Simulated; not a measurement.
PdF$_{3}$:
```
PdF3
1.0
    2.51601     1.45262     4.70361
   -2.51601     1.45262     4.70361
    0.00000    -2.90524     4.70361
Pd F
2 6
Cartesian
  0.00000   0.00000   0.00000
  0.00000   0.00000   7.05541
  0.88252  -1.37667   8.23132
 -0.88252   1.37667   5.87951
  0.75097   1.45262   8.23132
 -0.75097  -1.45262   5.87951
 -1.63349  -0.07595   8.23132
  1.63349   0.07595   5.87951
```
The run started spin-polarised and ended ferromagnetic.

Relaxed with r²SCAN.

Problem. Which orbitals make up the states near the Fermi level in plane-wave PAW r²SCAN?

Solution. Within 0.5 eV of the Fermi level: Pd 4d 57 %, F 2p 38 %. Projections are on Löwdin-orthogonalised atomic valence shells; empty p or d shells of many metals are not among them.

Problem. Tabulate the density of states.

Solution. States/eV per cell of 8 atoms, in 0.25 eV bins, energy from the Fermi level.

```tsv
E (eV)	total	F 2p	Pd 4d	F 2s
-7.85	3.23	1.79	1.41	0.01
-7.60	2.70	1.59	1.06	0.01
-7.35	5.53	3.58	1.86	0.02
-7.10	5.43	3.72	1.59	0.03
-6.85	4.52	3.36	1.04	0.03
-6.60	6.27	4.55	1.56	0.05
-6.35	5.10	3.74	1.26	0.04
-6.10	9.08	6.57	2.36	0.05
-5.85	9.18	6.71	2.33	0.05
-5.60	9.24	6.99	2.11	0.04
-5.35	9.12	7.09	1.91	0.03
-5.10	7.60	5.44	2.08	0.03
-4.85	6.77	4.57	2.15	0.02
-4.60	5.82	4.09	1.69	0.02
-4.35	5.83	4.78	1.00	0.02
-4.10	7.62	6.70	0.85	0.03
-3.85	12.84	11.74	0.99	0.04
-3.60	19.25	18.18	0.95	0.04
-3.35	8.85	8.53	0.26	0.01
-3.10	0.31	0.07	0.24	0.00
-2.85	1.11	0.33	0.77	0.00
-2.60	3.01	0.85	2.11	0.01
-2.35	7.26	2.22	4.90	0.03
-2.10	9.43	3.03	6.20	0.05
-1.85	9.51	3.39	5.90	0.04
-1.60	10.42	4.21	5.98	0.02
-1.35	5.83	2.32	3.38	0.01
-1.10	1.11	0.44	0.64	0.00
-0.85	2.97	1.17	1.65	0.08
-0.60	2.22	0.87	1.23	0.07
-0.35	1.67	0.66	0.92	0.05
-0.10	1.18	0.48	0.65	0.03
0.15	1.38	0.57	0.75	0.03
0.40	2.86	1.01	1.71	0.08
0.65	4.15	1.36	2.58	0.13
0.90	3.76	1.32	2.28	0.10
1.15	2.90	1.11	1.69	0.06
1.40	2.58	0.98	1.51	0.04
1.65	1.81	0.63	1.12	0.04
1.90	1.57	0.58	0.95	0.02
2.15	1.50	0.58	0.89	0.01
2.40	1.44	0.58	0.84	0.00
2.65	0.01	0.00	0.00	0.00
2.90	0.00	0.00	0.00	0.00
3.15	0.00	0.00	0.00	0.00
3.40	0.00	0.00	0.00	0.00
3.65	0.00	0.00	0.00	0.00
3.90	0.00	0.00	0.00	0.00
4.15	0.00	0.00	0.00	0.00
4.40	0.00	0.00	0.00	0.00
4.65	0.00	0.00	0.00	0.00
4.90	0.00	0.00	0.00	0.00
```

Space group R-3c. The workflow started from a Materials Project entry (that database holds measured and hypothetical structures alike); the Crystallography Open Database files this formula in space group No. 167, but the cells were not matched. Its standing as an ambient phase is unchecked. The cell was relaxed with r²SCAN under the symmetry of its start; whether a distortion lowers the energy is not shown. That symmetry keeps the two Pd sites equivalent, and the metallic density of states belongs to this cell; real PdF₃ is mixed-valent, Pd(II)Pd(IV)F₆, with two distinct Pd sites. Spin order of the final state: ferromagnetic, chosen from 4 collinear starts compared on coarse meshes (ties went to the first, and starts can fall back to one state), not a proven ground state. Other orbital occupations within this spin state were not tried. No Hubbard U is applied. Scalar-relativistic: spin–orbit coupling is off unless named, which matters more the heavier the elements.

Potentials: the later of the program's two PAW sets.
